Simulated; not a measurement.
Be₁₂Mo:
```cif
data_Be24Mo2
_chemical_formula_sum 'Mo2 Be24'
_space_group_name_H-M_alt 'I4/mmm'
_space_group_IT_number 139
_space_group_name_Hall '-I 4 2'
_cell_length_a 7.18185
_cell_length_b 7.18185
_cell_length_c 4.18123
_cell_angle_alpha 90.000
_cell_angle_beta 90.000
_cell_angle_gamma 90.000
loop_
_atom_site_label
_atom_site_type_symbol
_atom_site_symmetry_multiplicity
_atom_site_Wyckoff_symbol
_atom_site_fract_x
_atom_site_fract_y
_atom_site_fract_z
_atom_site_occupancy
Mo1 Mo 2 a 0.00000 0.00000 0.00000 1
Be1 Be 8 f 0.25000 0.25000 0.25000 1
Be2 Be 8 i 0.00000 0.35029 0.00000 1
Be3 Be 8 j 0.00000 0.21074 0.50000 1
```
(The calculation used a cell of 13 atoms; values per cell refer to that cell.)

This is the PBEsol-relaxed structure.

Problem. All from the unnamed program at the PBEsol level (PAW), unless another level is named. Give the highest zone-centre frequency.

Solution. 848 cm⁻¹.

Problem. Next, the Debye temperature from the elastic constants?

Solution. 1140 K.

The start of the workflow was typed in or built on a structure type; neither database checked (COD, Materials Project) lists it. Its standing as an ambient phase is unchecked. The cell was relaxed with PBEsol under the symmetry of its start; its stability against distortions is not shown here. No spin polarisation was allowed. As this level gives no gap, shear constants depend on the k-mesh and smearing (Fermi–Dirac, 0.1 eV here). As this level gives no gap, phonon frequencies hold no LO–TO term and depend on the k-mesh and smearing (Fermi–Dirac, 0.1 eV here).

Potentials: the earlier of the program's two PAW sets. The files were generated under PBE; for other functionals the program regenerates the frozen cores, and for LDA and PBEsol the local potential too.
